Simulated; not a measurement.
SnO2 (rutile) was relaxed and computed twice (plane waves, PAW), once with LDA and once with r²SCAN.

```
                                                                                                          run 1                                                                      run 2
------------------------------------  -------------------------------------------------------------------------  -------------------------------------------------------------------------
cell                                  a = 4.720 Å, b = 4.720 Å, c = 3.189 Å, α = 90.00°, β = 90.00°, γ = 90.00°  a = 4.759 Å, b = 4.759 Å, c = 3.200 Å, α = 90.00°, β = 90.00°, γ = 90.00°
gap (eV)                                                                                                   1.18                                                                       1.79
ΔH_f (eV/atom)                                                                                            -1.79                                                                      -1.84
B₀ by P(V) fit (GPa)                                                                                        201                                                                        200
K_Hill (GPa)                                                                                                208                                                                        207
G_Hill (GPa)                                                                                               92.9                                                                       98.3
ε∞                                                                                                         4.54                                                                       4.12
ε0                                                                                                         12.0                                                                       11.2
highest Γ mode, no LO–TO term (cm⁻¹)                                                                        755                                                                        763
electron conductivity mass (mₑ)                                                                            0.20                                                                       0.22
Θ_D (K)                                                                                                     530                                                                        546
```

### Question
Which run used which functional?

### Answer
Run 1 is LDA, run 2 is r²SCAN.

All cells were relaxed under the symmetry of their starts (and spin orders); stability against distortions was not tested throughout. Spin–orbit coupling is left out wherever it is not named.

Potentials: the earlier of the program's two PAW sets. The files were generated under PBE; for other functionals the program regenerates the frozen cores, and for LDA and PBEsol the local potential too.

The program is a plane-wave DFT code.

Formation energies count from the lowest solids of the elements computed at the same level, not from gases.
